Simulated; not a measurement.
**Ca3Zn3Pd2: a first pass over candidate cells**

Theory: DFT PBE, scalar-relativistic, plane waves, PAW. The screen uses 420 eV, coarse Γ-centred meshes (up to 0.6 Å⁻¹ on the start cell), Gaussian smearing of 0.2 eV, tolerances of 0.08 eV/Å and 0.8 GPa and 16 steps at most, with the symmetry of each start kept. No spin polarisation. Energies are free energies per atom, good to about 0.1 eV/atom between metallic cells, end volumes are rough, and groups of ends are read at 0.1 Å.

The candidates are structure types from databases with the species swapped and random cells on Wyckoff sites, with guessed sizes.

| # | made from | sites | V start (Å³/atom) |
| --- | --- | --- | --- |
| 1 | Nb3Al2Mo3 cell (R32) | Ca 9e; Zn 9d; Pd 6c | 18.0 |
| 2 | random sites (P-3m1) | Ca 3e; Zn 1b, 2c; Pd 2d | 18.7 |
| 3 | random sites (P6mm) | Ca 3c; Zn 3c; Pd 2b | 18.5 |
| 4 | Mn3Fe3Ge2 cell (P-6m2) | Ca 3j; Zn 3k; Pd 1b, 1e | 15.7 |
| 5 | random sites (P6/mmm) | Ca 3f; Zn 3g; Pd 2d | 18.7 |
| 6 | random sites (I4/mmm) | Ca 2a, 4c; Zn 4d, 2b; Pd 4e | 21.0 |
| 7 | Ti3In3Rh2 cell (P-62m) | Ca 3f; Zn 3g; Pd 2c | 17.6 |
| 8 | random sites (P6/mmm) | Ca 3f; Zn 3g; Pd 1b, 1a | 21.6 |
| 9 | random sites (P-6m2) | Ca 2h, 1d; Zn 1e, 2i; Pd 1b, 1c | 19.1 |
| 10 | random sites (P6/mmm) | Ca 2c, 1a; Zn 3g; Pd 2e | 21.5 |
| 11 | random sites (P6/mmm) | Ca 3g; Zn 3f; Pd 1a, 1b | 20.7 |
| 12 | random sites (P6/mmm) | Ca 3f; Zn 3g; Pd 2e | 20.2 |
| 13 | random sites (R-3m) | Ca 9d; Zn 9e; Pd 3a, 3b | 17.7 |
| 14 | random sites (P6mm) | Ca 3c; Zn 1a, 2b; Pd 2b | 21.4 |
| 15 | random sites (P6/mmm) | Ca 1a, 2d; Zn 3f; Pd 2e | 18.0 |
| 16 | random sites (P4/mmm) | Ca 2e, 1c; Zn 2g, 1d; Pd 2f | 20.1 |
| 17 | random sites (Cmmm) | Ca 4j, 2c; Zn 4l, 2a; Pd 4e | 21.8 |
| 18 | Nb3V3Ge2 cell (R32) | Ca 9d; Zn 9e; Pd 6c | 17.7 |
| 19 | random sites (Pm-3m) | Ca 3d; Zn 3c; Pd 1b, 1a | 18.4 |
| 20 | Li3Ag3Ge2 cell (Pmmm) | Ca 1d, 1e, 1g; Zn 2t, 1b; Pd 2q | 17.9 |
| 21 | random sites (I4/mmm) | Ca 4c, 2b; Zn 4d, 2a; Pd 4e | 18.6 |
| 22 | La2Sn3Pb3 cell (Pmmm) | Ca 2t, 1e; Zn 1g, 1b, 1d; Pd 2q | 17.7 |
| 23 | Ce2In3Sn3 cell (Pmmm) | Ca 1e, 1d, 1b; Zn 2t, 1g; Pd 2q | 17.3 |

Q: Rank the ends, and say which starts fall together.

A: The lowest end has space group R32 (No. 155) and 24.1 Å³/atom; candidates 1 and 18 both fall into it. The lowest start before relaxing, candidate 20, ends close behind. 1 other end lies within 0.1 eV/atom of it, so the top isn't resolved yet.

| # | E start (eV/atom) | E end (eV/atom) | end group | V end (Å³/atom) | finished | same end as |
| --- | --- | --- | --- | --- | --- | --- |
| 18 | 0.34 | 0.00 | R32 | 24.1 | yes | - |
| 1 | 0.31 | 0.00 | R32 | 24.1 | yes | 18 |
| 22 | 0.27 | 0.09 | Pmmm | 21.5 | yes | - |
| 23 | 0.28 | 0.11 | Pmmm | 20.8 | yes | - |
| 20 | 0.25 | 0.11 | Pmmm | 20.7 | yes | 23 |
| 4 | 0.70 | 0.14 | P-6m2 | 23.3 | yes | - |
| 7 | 0.31 | 0.17 | P-62m | 21.0 | yes | - |
| 16 | 0.41 | 0.29 | P4/mmm | 23.0 | yes | - |
| 13 | 0.60 | 0.34 | R-3m | 21.6 | yes | - |
| 9 | 3.04 | 0.39 | P-6m2 | 26.2 | stopped early | - |
| 19 | 0.68 | 0.42 | Pm-3m | 23.9 | yes | - |
| 3 | 2.93 | 0.52 | P6mm | 37.0 | stopped early | - |
| 15 | 1.52 | 0.57 | P6/mmm | 26.2 | yes | - |
| 12 | 0.76 | 0.60 | P6/mmm | 20.2 | yes | - |
| 5 | 4.61 | 0.65 | P6/mmm | 41.3 | yes | - |
| 14 | 2.69 | 0.69 | P6mm | 37.8 | yes | - |
| 8 | 0.74 | 0.69 | P6/mmm | 22.3 | yes | - |
| 11 | 0.87 | 0.70 | P6/mmm | 22.2 | yes | 8 |
| 10 | 2.33 | 0.75 | P6/mmm | 25.0 | yes | - |
| 6 | 0.94 | 0.77 | I4/mmm | 22.9 | yes | - |
| 21 | 1.28 | 0.77 | I4/mmm | 22.8 | yes | 6 |
| 2 | 3.02 | 0.84 | P-3m1 | 37.0 | yes | - |
| 17 | 1.24 | 0.85 | Cmmm | 25.3 | yes | - |

Energies count from the lowest end; groups are read at 0.1 Å. Cells stopped early, at the step cap or the time limit, are upper bounds. Ends are matched loosely, so a merged end can be a slightly distorted copy, and ends listed apart can be strained forms of one structure.

The runs shown took about 66 CPU minutes on Arm Neoverse N1, a shared host. Some candidate types were left out of the draw beforehand, so a known form may be missing.
